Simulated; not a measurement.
Input:

La₂O₃:
```cif
data_La2O3
_chemical_formula_sum 'La2 O3'
_space_group_name_H-M_alt 'P-3m1'
_space_group_IT_number 164
_space_group_name_Hall '-P 3 2"'
_cell_length_a 3.94040
_cell_length_b 3.94040
_cell_length_c 6.18755
_cell_angle_alpha 90.000
_cell_angle_beta 90.000
_cell_angle_gamma 120.000
loop_
_atom_site_label
_atom_site_type_symbol
_atom_site_symmetry_multiplicity
_atom_site_Wyckoff_symbol
_atom_site_fract_x
_atom_site_fract_y
_atom_site_fract_z
_atom_site_occupancy
La1 La 2 d 0.33333 0.66667 0.24737 1
O1 O 2 d 0.66667 0.33333 0.35470 1
O2 O 1 a 0.00000 0.00000 0.00000 1
```

This is the PBE-relaxed structure.

Task: All from the unnamed program at the PBE level (PAW), unless another level is named. Estimate the electronic dielectric constant ε∞ (DFPT).

Result: 4.81 (xx = yy), 4.69 (zz).

Task: What about the static dielectric constant ε0 (ions relaxed, cell fixed)?

Result: 30.7 (xx = yy), 31.1 (zz).

Task: Next, the Born charges (a third of the trace)?

Result: La +4.08, O -2.75 to -2.66 e.

Task: And the Bader charges?

Result: La +2.02, O -1.39 to -1.32 e.

The cell was relaxed with PBE under the symmetry of its start; phonons on a q-mesh show no instability. Spin–orbit coupling is left out wherever it is not named.

Potentials: the later of the program's two PAW sets.
